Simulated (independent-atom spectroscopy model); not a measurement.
Calculated core-loss signals from Born partial cross sections, each subshell integrated from its own tabulated edge; fine structure, white lines and giant resonances are missing. Listed are K, p, d and f edges from 35 to 3200 eV; where a pair is split by more than 0.35 of the window only the lower edge is given, and overlap of windows is ignored. Conditions: 300 keV beam, collection semi-angle 10 mrad, window 100 eV.

**Question.** Every element of the compound shows at least one peak. Which elements are present, and in what ratio?

```csv
edge (eV),relative intensity
72,100.0
226,1.2
401,0.32
1559,0.094
1735,0.079
```

In this model the signal per atom, relative to the largest, is 1.00 for the peak at 72, 0.0356 for the peak at 226.

**Answer.** TaAl₃. Assignments: 72 Al L2,3, 226 Ta N4,5, 401 Ta N3, 1559 Al K, 1735 Ta M5. Intensity over signal per atom gives Al 100.0/1.00 ≈ 100, Ta 1.2/0.0356 ≈ 33, in the ratio 3 : 1.
